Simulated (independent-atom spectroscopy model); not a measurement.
Simulated without chemical shifts from Dirac-Slater cross sections, dipole angular factors and TPP-2M paths; analyser transmission is flat. The TPP-2M gap parameter is set to 0, which shortens the paths if the solid is an insulator. At this photon energy non-dipole terms are ignored and TPP-2M is extrapolated. Listed are full shells bound by more than 14 eV, with kinetic energy above 150 eV and area above 1 % of the strongest (a doublet is listed only if both partners pass the cuts on binding and kinetic energy, and then whole if its stronger partner passes 1 %); Auger lines and the 2s levels of N, O and F are left out, and shallow levels are bands in real solids. Conditions: photon energy 2984.3 eV, 54.7° between source and analyser; density 6.49 g/cm³.

Question: Which composition gives this spectrum?

```csv
binding energy (eV),relative intensity
16.8,2.9
19.3,1.6
34.3,1.7
88.6,15.3
91.4,8.1
102.5,14.7
105.3,10.4
139.8,13.2
196.0,18.2
205.8,9.5
274.7,8.3
836.0,72.0
853.0,50.6
1021.8,100.0
1044.9,52.4
1128.0,62.6
1196.2,58.9
1209.0,31.1
1362.0,21.8
```

In this model the signal per atom, relative to the largest, is 1.00 for the peak at 836.0, 0.694 for the peak at 1021.8.

A. LaZn
B. LaZn₁₃
C. LaZn₂
D. LaZn₄

Answer: C. Assignments: 16.8 La 5p3/2, 19.3 La 5p1/2, 34.3 La 5s, 88.6 Zn 3p3/2, 91.4 Zn 3p1/2, 102.5 La 4d5/2, 105.3 La 4d3/2, 139.8 Zn 3s, 196.0 La 4p3/2, 205.8 La 4p1/2, 274.7 La 4s, 836.0 La 3d5/2, 853.0 La 3d3/2, 1021.8 Zn 2p3/2, 1044.9 Zn 2p1/2, 1128.0 La 3p3/2, 1196.2 Zn 2s, 1209.0 La 3p1/2, 1362.0 La 3s. Intensity over signal per atom gives La 72.0/1.00 ≈ 72, Zn 100.0/0.694 ≈ 140, in the ratio 1 : 2.
